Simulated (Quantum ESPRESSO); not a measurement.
**How field gradients follow strain in CsICl₂ (R-3m)**

```xyz
4
Lattice="3.1837 1.8381 4.1459 -3.1837 1.8381 4.1459 0.0000 -3.6762 4.1459" Properties=species:S:1:pos:R:3 pbc="T T T"
Cs     0.0000     0.0000     0.0000
I      0.0000     0.0000     6.2188
Cl     0.0000     0.0000     8.7868
Cl     0.0000     0.0000     3.6508
```
The cell was made here from a computed Materials Project entry: atoms relaxed in the unchanged cell (PBE without dispersion, pw.x of a modified build of Quantum ESPRESSO, symmetry kept). The parent is CsICl2 in R-3m; whether this form has been observed was not checked. Stability against distortions was not tested.

The last row's change in full: strained by +2 % along the unique axis and by -1 % across it, atoms relaxed (PBE, pw.x of Quantum ESPRESSO); the other rows go along the same path.

Method: field gradients by PBE PAW (JTH datasets; density from pw.x of Quantum ESPRESSO, gradients reconstructed from it by a script), 25 Ha, k-mesh 5×5×5 through Γ. Values are those of the named site's first atom. Cores are frozen. Against all-electron runs on small test molecules, this scheme's |Vzz| missed by −3 to −9 % on Cl. Cs, I had no test against all-electron runs. Spin–orbit coupling is left out, a limit on Cs, I.

Unchanged cell: Vzz Cs (a.u.) = 0.305, Vzz I (a.u.) = 17.703, Vzz Cl (a.u.) = 2.262.

Task: How do these values move along the path (axial strain (%): -2, +2)?

Result: 
| axial strain (%) | Vzz Cs (a.u.) | Vzz I (a.u.) | Vzz Cl (a.u.) |
|---|---|---|---|
| -2 | 0.151 | 17.775 | 2.244 |
| 0 | 0.305 | 17.703 | 2.262 |
| +2 | 0.444 | 17.622 | 2.280 |
